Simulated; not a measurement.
Ca3AsN (anti-perovskite)

```xyz
5
Lattice="4.7386 0.0000 0.0000 0.0000 4.7386 0.0000 0.0000 0.0000 4.7386" Properties=species:S:1:pos:R:3 pbc="T T T"
Ca     2.3693     2.3693     0.0000
Ca     0.0000     2.3693     2.3693
Ca     2.3693     0.0000     2.3693
As     0.0000     0.0000     0.0000
N      2.3693     2.3693     2.3693
```

The slice is a {100} plane (indices of the conventional cell) through the point (0.500, 0.500, 0.000) (fractional), spanned by u = [100] and v = [010] in vectors of this cell: u (4.74 Å) and v (4.74 Å, at 90° to u). It covers one period; positions are fractions (u, v).

Level of theory: r2SCAN (plane waves to 500 eV, PAW, scalar-relativistic). k mesh 7×7×7. These are valence fields of a PAW run, semicore shells included where kept as valence: close to a nucleus they are smooth pseudo fields. Ca3AsN was relaxed with its symmetry unable to fall. This structure of Ca3AsN comes from the Materials Project and wasn't matched to a measured cell, so whether it has been observed is unchecked.

Three fields on this plane, each scaled to ten steps between its own extremes (0 low, 9 high; the total valence density on a logarithmic scale, the potential cut 8 eV below its top; x marks points blanked near nuclei; v = 0 in the bottom row):

Map A
```
|xxxxx41000000014xxxx|
|xxxx7311122211137xxx|
|xxx842223333322248xx|
|xx74333455555433347x|
|44323456778776543234|
|011235689xxx98653211|
|00124689xxxxx9864210|
|0013579xxxxxxx975310|
|002357xxxxxxxxx75320|
|002358xxxxxxxxx85320|
|002357xxxxxxxxx75320|
|0013579xxxxxxx975310|
|00124689xxxxx9864210|
|011235689xxx98653211|
|44323456778776543234|
|xx74333455555433347x|
|xxx842223333322248xx|
|xxxx7311122211137xxx|
|xxxxx41000000014xxxx|
|xxxxx40000000004xxxx|
```

Map B
```
|xxxxx00012221000xxxx|
|xxxx3002455542003xxx|
|xxx500257888752005xx|
|xx30015899999851003x|
|00001589999999851000|
|000258999xxx99985200|
|00258999xxxxx9998520|
|1147999xxxxxxx999741|
|125899xxxxxxxxx99852|
|125899xxxxxxxxx99852|
|125899xxxxxxxxx99852|
|1147999xxxxxxx999741|
|00258999xxxxx9998520|
|000258999xxx99985200|
|00001589999999851000|
|xx30015899999851003x|
|xxx500257888752005xx|
|xxxx3002455542003xxx|
|xxxxx00012221000xxxx|
|xxxxx00011111000xxxx|
```

Map C
```
|xxxxx15789998751xxxx|
|xxxx0268999998620xxx|
|xxx014789999987410xx|
|xx01468999999986410x|
|01246888765678886421|
|456788750xxx05788765|
|77889850xxxxx0589887|
|8899970xxxxxxx079998|
|999996xxxxxxxxx69999|
|999995xxxxxxxxx59999|
|999996xxxxxxxxx69999|
|8899970xxxxxxx079998|
|77889850xxxxx0589887|
|456788750xxx05788765|
|01246888765678886421|
|xx01468999999986410x|
|xxx014789999987410xx|
|xxxx0268999998620xxx|
|xxxxx15789998751xxxx|
|xxxxx04789998740xxxx|
```

### Question
Assign the maps to these fields: electron localisation function (ELF); valence electron density; electrostatic potential energy of an electron, from the cell's mean.

### Answer
A is the valence electron density; B is the electron localisation function (ELF); C is the electrostatic potential energy of an electron, from the cell's mean.
